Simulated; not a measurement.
CaI$_{2}$:
Space group P-3m1 (No. 164); a = 4.4330 Å, b = 4.4330 Å, c = 6.9226 Å, α = 90.00°, β = 90.00°, γ = 120.00°

```csv
atom,site,symmetry,x,y,z
Ca,1a,-3m.,0.0000,0.0000,0.0000
I,2d,3m.,0.3333,0.6667,0.2574
```

Relaxed with PBE+D3(BJ).

Question: Decompose the optical modes at the zone centre into irreducible representations, and say which are infrared and Raman allowed.

Answer: Point group -3m: Γ_opt = A1g + A2u + Eg + Eu. Infrared: A2u, Eu. Raman: A1g, Eg.

Question: Assign frequencies (DFPT, DFT-PBE+D3(BJ) with PAW potentials; without the LO–TO term).

Answer: Eg 71, A1g 97, Eu 157, A2u 208 cm⁻¹.

The first step of the workflow began from a Materials Project structure, measured or hypothetical; the Crystallography Open Database files this formula in space group No. 164, but the cells were not matched. Its standing as an ambient phase is unchecked. The cell was relaxed with PBE+D3(BJ) under the symmetry of its start; phonons on a q-mesh show no instability. Spin–orbit coupling is left out wherever it is not named.

Potentials: the later of the program's two PAW sets.
